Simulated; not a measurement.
# CdCl2-type CmSe₂

Level of theory: DFT, PBE+U (U_eff = 4 eV on Cm 5f), scalar-relativistic, collinear spin; plane waves to 420 eV with PAW datasets, Γ-centred 8×8×8 mesh, 0.05 eV Gaussian smearing. The datasets are the program's generated set soft_2.

```cif
data_structure
_symmetry_space_group_name_H-M 'R-3m:H'
_symmetry_Int_Tables_number 166
_cell_length_a 4.4082
_cell_length_b 4.4082
_cell_length_c 16.7177
_cell_angle_alpha 90.000
_cell_angle_beta 90.000
_cell_angle_gamma 120.000
_cell_volume 281.34
loop_
_atom_site_label
_atom_site_type_symbol
_atom_site_symmetry_multiplicity
_atom_site_Wyckoff_symbol
_atom_site_fract_x
_atom_site_fract_y
_atom_site_fract_z
_atom_site_occupancy
Cm1 Cm 3 a 0.00000 0.00000 0.00000 1
Se1 Se 6 c 0.33333 0.66667 0.91383 1
```

This is a trial structure; measured cells of the compound in the Crystallography Open Database are in space group P4/nmm.

Magnetic state: ferromagnetic, site spin moments Cm 6.78; Se -0.24 μB.

The pressure at this geometry is -0.6 GPa.

Question: Which orbitals carry the states at the Fermi level, and how many states are there?

Answer: Within 0.1 eV of it: Se 4p 88 % (shares among the projected shells). The Fermi level sits on a steep edge: the density of states is 3.3, 2.9 and 1.7 states/eV per cell at −0.1, 0 and +0.1 eV.

Density of states (tetrahedra, averaged over 0.3 eV; states/eV per cell of 3 atoms; energy in eV from the Fermi level; projections on Löwdin-orthogonalised atomic orbitals, summed over sites):

```tsv
E	total	Se 4p	Cm 5f up	Cm 5f down	Cm 6d up	Cm 6d down
-4.60	6.7	0.2	6.4	0.0	0.0	0.0
-4.30	16.6	0.1	16.4	0.0	0.0	0.0
-4.00	0.0	0.0	0.0	0.0	0.0	0.0
-3.70	0.0	0.0	0.0	0.0	0.0	0.0
-3.40	0.4	0.2	0.0	0.0	0.0	0.0
-3.10	1.3	0.9	0.0	0.0	0.1	0.1
-2.80	2.8	2.0	0.0	0.0	0.2	0.2
-2.50	2.7	1.9	0.0	0.0	0.2	0.2
-2.20	3.5	2.8	0.0	0.0	0.2	0.2
-1.90	4.6	3.4	0.0	0.0	0.6	0.5
-1.60	4.3	3.2	0.0	0.0	0.5	0.4
-1.30	3.2	2.5	0.0	0.0	0.3	0.3
-1.00	3.1	2.5	0.0	0.0	0.2	0.2
-0.70	3.4	2.9	0.0	0.1	0.2	0.2
-0.40	4.6	3.9	0.0	0.1	0.3	0.2
-0.10	3.4	2.9	0.0	0.1	0.2	0.1
0.20	1.4	1.2	0.0	0.0	0.1	0.0
0.50	1.2	1.1	0.0	0.0	0.0	0.0
0.80	0.2	0.2	0.0	0.0	0.0	0.0
1.10	0.0	0.0	0.0	0.0	0.0	0.0
1.40	0.0	0.0	0.0	0.0	0.0	0.0
1.70	0.0	0.0	0.0	0.0	0.0	0.0
2.00	0.0	0.0	0.0	0.0	0.0	0.0
2.30	0.2	0.0	0.0	0.0	0.1	0.0
2.60	0.5	0.0	0.0	0.0	0.4	0.0
2.90	1.4	0.1	0.0	0.1	0.8	0.2
3.20	5.2	0.2	0.0	2.8	1.1	0.8
3.50	16.6	0.3	0.0	14.5	0.8	0.6
3.80	5.7	0.4	0.0	3.9	0.9	0.3
4.10	3.6	0.4	0.0	0.6	1.6	0.7
4.40	3.5	0.3	0.0	0.3	2.1	0.6
4.70	1.5	0.2	0.0	0.2	0.2	0.7
5.00	2.2	0.2	0.0	0.2	0.2	1.2
```

Formal charges Cm⁴⁺, Se²⁻ leave Cm⁴⁺ with an open 5f⁶ shell. The run still finds no gap: within 0.1 eV of the Fermi level the projected states are 88 % Se 4p.

For elements this heavy, spin–orbit coupling would shift levels and gaps; it isn't included here. The run wasn't fully tested for a lower electronic state. Site moments are of spin, integrated over atomic spheres. The structure is layered, and this functional has no dispersion term, so the layers' spacing is poorly fixed, often too long, and so is what hangs on it. The moments were started parallel, and the real magnetic order may be another.

Timing: the run behind this (3 atoms in its input, 2 SCF iterations) took 54 s of wall time on 2 threads (processor not recorded). The program was a development build.
